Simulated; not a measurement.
LiB3N3:
```xyz
14
Lattice="4.3871 0.0000 0.0000 -2.1935 3.7993 0.0000 0.0000 0.0000 7.2165" Properties=species:S:1:pos:R:3 pbc="T T T"
N      0.7230     1.2523     5.4124
N      2.9411     0.0000     5.4124
N     -1.4705     2.5470     5.4124
B      1.4842     0.0000     5.4124
B      1.4514     2.5139     5.4124
B     -0.7421     1.2854     5.4124
Li     0.0000     0.0000     0.0000
N      1.4705     2.5470     1.8041
N     -0.7230     1.2523     1.8041
N      1.4460     0.0000     1.8041
B      2.9029     0.0000     1.8041
B     -1.4514     2.5139     1.8041
B      0.7421     1.2854     1.8041
Li     0.0000     0.0000     3.6083
```

Relaxed with r²SCAN+D4. Special points in fractions of this cell's reciprocal vectors: Γ (0.000, 0.000, 0.000); M (0.500, 0.000, 0.000); K (0.333, 0.333, 0.000); A (0.000, 0.000, 0.500); L (0.500, 0.000, 0.500); H (0.333, 0.333, 0.500).

Task: List the band energies nearest the Fermi level at these points for r²SCAN+D4 in a plane-wave PAW code.

Result: In eV from the Fermi level; about four levels below and three above (degenerate sets whole), none deeper than 8.9 eV; points with the same levels are listed once.

| k | below | above |
|---|---|---|
| Γ | -0.33 -0.33 -0.19 -0.10 -0.10 | 4.50 5.73 5.73 |
| M | -7.61 -6.68 -5.74 -0.38 | 0.27 1.35 2.62 |
| K | -8.36 -8.35 -7.55 -7.07 -7.07 | 1.90 1.90 2.02 2.02 |
| A | -0.42 -0.42 -0.42 -0.42 | 1.67 1.67 7.22 7.22 7.22 7.22 |
| L | -6.21 -6.21 -0.23 -0.23 | 2.41 2.41 3.16 3.16 |
| H | -7.83 -7.83 -7.83 -7.83 | 1.84 1.84 1.84 1.84 |

Space group P6_3/mcm. A made-up cell: these elements were put on the sites of a structure type; neither database checked (COD, Materials Project) lists it. Whether it is the stable phase at ambient conditions was not checked. The r²SCAN+D4 relaxation kept the symmetry of its start; whether a distortion lowers the energy is not shown.

Potentials: the later of the program's two PAW sets.
